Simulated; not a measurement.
NbO2 (rutile, P4_2/mnm) under volume change, LDA in a plane-wave PAW code, shape and atoms relaxed at each volume.

| V (Å³/atom) | E − E(relaxed) (meV/atom) | P (GPa) |
|---|---|---|
| 10.395 | 91.9 | 31.22 |
| 10.737 | ___ | ___ |
| 11.080 | 9.1 | 8.74 |
| 11.423 | 0.0 | 0.00 |
| 11.765 | ___ | ___ |
| 12.108 | 30.8 | -13.65 |
| 12.451 | 65.8 | -18.83 |

Task: Complete the blanks.

Result: 
- 10.737, E − E(relaxed) (meV/atom): 38.5
- 10.737, P (GPa): 19.05
- 11.765, E − E(relaxed) (meV/atom): 8.2
- 11.765, P (GPa): -7.41

Task: What does a third-order Birch–Murnaghan fit give for V₀, B₀ and B′?

Result: V₀ = 11.42 Å³/atom, B₀ = 267 GPa, B′ = 4.6.

Its axis ratio c/a = 0.59 departs by over 6 % from that of the usual cell of this phase: another minimum, or an error of the functional. The cell was relaxed with LDA under the symmetry of its start; of distortions, only those at the zone centre were tested. No spin polarisation was allowed.

Potentials: the later of the program's two PAW sets.
